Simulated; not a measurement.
PbO2:
```yaml
crystal:
  lattice:
    - [4.99785, 0.00000, 0.00000]
    - [0.00000, 4.99785, 0.00000]
    - [0.00000, 0.00000, 3.41096]
  atoms:
    - { symbol: Pb, position: [0.00000, 0.00000, 0.00000] }
    - { symbol: Pb, position: [0.50000, 0.50000, 0.50000] }
    - { symbol: O, position: [0.30763, 0.30763, 0.00000] }
    - { symbol: O, position: [0.69237, 0.69237, 0.00000] }
    - { symbol: O, position: [0.19237, 0.80763, 0.50000] }
    - { symbol: O, position: [0.80763, 0.19237, 0.50000] }
```

PBEsol in a plane-wave PAW code gives no gap without spin–orbit coupling.

**Question.** What happens when spin–orbit coupling is switched on?

**Answer.** A gap of about 0.04 eV opens (the smaller of those on the k-mesh and on the standard path; no search for the edges was made).

Space group P4_2/mnm (rutile). Symmetry was held in the PBEsol relaxation; of distortions, only those at the zone centre were tested. A small band overlap can be real or an error of a semilocal functional.

Potentials: the later of the program's two PAW sets.
